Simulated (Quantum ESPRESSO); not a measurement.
```
CELL_PARAMETERS angstrom
      4.20115     0.00000     0.00000
      0.00000     4.20115     0.00000
      0.00000     0.00000     4.20115
ATOMIC_POSITIONS crystal
  Mg 0.50000 0.00000 0.50000
  Mg 0.00000 0.50000 0.50000
  Mg 0.50000 0.50000 0.00000
  N  0.50000 0.50000 0.50000
  F  0.00000 0.50000 0.00000
  F  0.50000 0.00000 0.00000
  F  0.00000 0.00000 0.50000
```
The geometry is a computed Materials Project entry, not a measured one. It is Mg3NF3 in Pm-3m; whether this form has been observed was not checked. Stability against distortions was not tested.

With PBE (a modified build of Quantum ESPRESSO; gradients by PAW reconstruction on its ground state; JTH PAW datasets, 25 Ha):

| quantity | PBE |
|---|---|
| Vzz Mg (a.u.) | -0.460 |

Cores are frozen. Against all-electron runs on small test molecules, this scheme's |Vzz| missed by −6 to +4 % (−29 % in KF) on F. Mg had no test against all-electron runs. Static lattice: thermal averaging is not included.

Problem. What does the LDA, on its own JTH datasets and the same geometry, give?

Solution. 
```json
[
 {"quantity": "Vzz Mg (a.u.)", "LDA": "-0.472", "LDA − PBE": "-0.011"}
]
```

As single numbers, gradients under 0.02 a.u. lie near what cutoff and mesh leave (some 0.003 a.u. in our sweeps).
